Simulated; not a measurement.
Input:

Relaxed Mg$_{2}$Ge (anti-fluorite):

```
Mg2Ge
1.0
    0.00000     3.21059     3.21059
    3.21059     0.00000     3.21059
    3.21059     3.21059     0.00000
Ge Mg
1 2
Direct
  0.00000   0.00000   0.00000
  0.25000   0.25000   0.25000
  0.75000   0.75000   0.75000
```

In this cell atom 2 (Mg, nearest neighbour Ge at 2.780 Å; its periodic images, 4.5 Å or more away, move with it) is moved by s along Cartesian [111], unit vector (0.577, 0.577, 0.577); all other atoms and the cell stay fixed.

Level of theory: PBE (plane waves to 420 eV, PAW, scalar-relativistic). k mesh 7×7×7 (Γ-centred), Fermi-Dirac smearing 0.05 eV. The energy includes the smearing's −TS. As the smearing reaches across the gap at some points, energies and forces of such displacements shift with the k mesh and the smearing. Mg2Ge was relaxed with its symmetry unable to fall. The zero of ΔE is the undisplaced structure.

The scan covers s from -0.560 to 0.560 Å in 11 points.

Q: Is the energy the same for displacements of ±0.560 Å, and if not, which side lies higher?

A: Not even: the negative side lies higher at ±0.560 Å. With its periodic images moving along, the atom's site symmetry in this cell is -43m.

Q: What is the energy change at s = 0.560 Å?

A: 406 meV/cell.

Q: What force acts on the atom along the line at s = -0.560 Å?

A: 4.43 eV/Å.

Q: What is the force constant k = d²E/ds² of this move at s = 0?

A: 3.89 eV/Å².

(For displaced atoms, the force is minus the slope of the energy, and its curvature is a force constant, which sets phonon frequencies.)
